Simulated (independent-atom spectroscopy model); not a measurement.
**X-ray reflectivity of Ga₂O₃ / LiNbO₃ / In₂O₃ / V / SiO₂**

Simulated: specular X-ray reflectivity by Parratt recursion with Névot-Croce roughness and Henke factors; no beam divergence or background; θ is the grazing angle of incidence, not 2θ. Photon energy 6930.3 eV; layers from the top.

```
 layer  density (g/cm³)  thickness (nm)  roughness of its top (nm)
 Ga₂O₃             5.59              37                       0.12
LiNbO₃             4.17             3.6                       0.38
 In₂O₃             7.07            2.23                       0.46
     V              5.8            5.02                       0.43
  SiO₂              2.2       substrate                       0.97
```

```csv
θ (°),log₁₀ R
0.07,0.00
0.09,-0.01
0.11,-0.01
0.13,-0.01
0.15,-0.01
0.17,-0.01
0.19,-0.01
0.21,-0.02
0.23,-0.02
0.25,-0.02
0.27,-0.02
0.29,-0.03
0.31,-0.03
0.33,-0.04
0.35,-0.06
0.37,-0.10
0.39,-0.56
0.41,-0.54
0.43,-1.27
0.45,-0.84
0.47,-0.90
0.49,-1.89
0.51,-1.39
0.53,-1.05
0.55,-1.25
0.57,-2.23
0.59,-2.01
0.61,-1.44
0.63,-1.44
0.65,-1.81
0.67,-2.79
0.69,-2.33
0.71,-1.92
0.73,-1.88
0.75,-2.05
0.77,-2.39
0.79,-2.81
0.81,-2.72
0.83,-2.36
0.85,-2.17
0.87,-2.19
0.89,-2.49
0.91,-3.42
0.93,-3.06
0.95,-2.41
0.97,-2.23
0.99,-2.34
1.01,-2.81
1.03,-5.52
1.05,-2.92
1.07,-2.49
1.09,-2.43
1.11,-2.66
1.13,-3.36
1.15,-4.02
1.17,-2.99
1.19,-2.73
1.21,-2.77
1.23,-3.09
1.25,-3.76
```

The reflectivity stays below one half from 0.39° on. Away from its ends the grid shows 9 minima deeper than 0.02 in log₁₀ R, and log₁₀ R is -3.8 at 1.25°.
